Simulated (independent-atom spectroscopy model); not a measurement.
Mn₂NiSb₂Pt: ion backscattering

Material: Mn₂NiSb₂Pt, density 9.112 g/cm³ (from a DFT-relaxed cell). Simulated ion backscattering from a thin film (Rutherford cross sections with L'Ecuyer screening, mean atomic weights, no energy loss or resonances); ideal resolution, and atoms about as light as the ion give no peak.

Input settings:

```yaml
task: "rbs"
elements: ["Mn", "Ni", "Sb", "Pt"]
counts: [2, 1, 2, 1]
density: 9.112   # g/cm^3
ion: "He"
ion_energy: 2.0   # MeV
scattering_angle: 160   # deg
```

Conditions: 2 MeV ⁴He ions, scattering angle 160°.

| energy (keV) | assignment | relative intensity | kinematic factor | cross section (b/sr) |
| --- | --- | --- | --- | --- |
| 1507 | Mn | 20.6 | 0.7534 | 0.849 |
| 1534 | Ni | 12.9 | 0.7672 | 1.07 |
| 1760 | Sb | 86.0 | 0.8802 | 3.54 |
| 1847 | Pt | 100.0 | 0.9235 | 8.24 |
